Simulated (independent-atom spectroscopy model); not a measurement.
# X-ray reflectivity of InSb / MgO

Calculated: specular X-ray reflectivity by Parratt recursion with Névot-Croce roughness and Henke factors; no beam divergence or background; θ is the grazing angle of incidence, not 2θ. Photon energy 6930.3 eV; layers from the top.

```csv
layer,density (g/cm³),thickness (nm),roughness of its top (nm)
InSb,5.03,3.35,1
MgO,3.58,substrate,0.37
```

```tsv
θ (°)	log₁₀ R
0.1	-0.03
0.15	-0.05
0.2	-0.07
0.25	-0.10
0.3	-0.15
0.35	-0.88
0.4	-1.31
0.45	-1.59
0.5	-1.81
0.55	-2.00
0.6	-2.17
0.65	-2.33
0.7	-2.47
0.75	-2.62
0.8	-2.76
0.85	-2.90
0.9	-3.04
0.95	-3.18
1	-3.33
1.05	-3.48
1.1	-3.64
1.15	-3.80
1.2	-3.98
1.25	-4.16
1.3	-4.36
1.35	-4.58
1.4	-4.81
1.45	-5.08
1.5	-5.38
1.55	-5.75
1.6	-6.22
1.65	-6.86
1.7	-7.15
1.75	-6.70
1.8	-6.40
1.85	-6.23
1.9	-6.13
1.95	-6.08
2	-6.05
2.05	-6.05
2.1	-6.07
2.15	-6.10
2.2	-6.15
2.25	-6.20
2.3	-6.26
2.35	-6.32
2.4	-6.39
2.45	-6.46
2.5	-6.53
2.55	-6.60
```

The reflectivity stays below one half from 0.35° on. Away from its ends the grid shows 1 minimum deeper than 0.02 in log₁₀ R, and log₁₀ R is -6.6 at 2.55°.
